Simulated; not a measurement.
Is this K3Zn2 stable against decomposition?

Computed with DFT PBE, scalar-relativistic, plane waves, PAW. All cells share a 420 eV cutoff and Γ-centred k meshes spaced at most about 0.3 Å⁻¹ (about 0.25 or finer for metals, 2π included). No spin polarisation.

Energies over the elements count from the elements' standard structures at the same level, with no fitted energy shifts.

These are static total energies at zero pressure.

The competitors are the elements and 2 reference phases of this chemical system (from databases or known types: K3Zn, KZn13), relaxed at the same level; other known phases may be missing.

The candidate was reached from: random cell.

```cif
data_structure
_symmetry_space_group_name_H-M 'P6/mmm'
_symmetry_Int_Tables_number 191
_cell_length_a 7.7032
_cell_length_b 7.7032
_cell_length_c 4.8004
_cell_angle_alpha 90.000
_cell_angle_beta 90.000
_cell_angle_gamma 120.000
_cell_volume 246.69
loop_
_atom_site_label
_atom_site_type_symbol
_atom_site_symmetry_multiplicity
_atom_site_Wyckoff_symbol
_atom_site_fract_x
_atom_site_fract_y
_atom_site_fract_z
_atom_site_occupancy
K1 K 3 g 0.50000 0.00000 0.50000 1
Zn1 Zn 2 e 0.00000 0.00000 0.75079 1
```

Question: Is it stable, and against what?

Answer: Not stable. Its formation energy is 0.211 eV/atom. The lowest competing mixture at this composition is this:

```json
{"phase": "K", "space group": "-", "source": "element", "share of atoms": "0.5692", "ΔE_f (eV/atom)": "-0.0013"}
{"phase": "KZn13", "space group": "Fm-3c (No. 226)", "source": "Materials Project", "share of atoms": "0.4308", "ΔE_f (eV/atom)": "-0.075"}
```

The lowest database cell of K (-0.0013) lies slightly below the reference, hence the non-zero entry.

The mixture lies at -0.033 eV/atom, and the candidate lies 0.24 eV/atom above it. The candidate matches no cell in the subsets of the Crystallography Open Database and the Materials Project at hand. The margin is far too high for a likely synthesis.
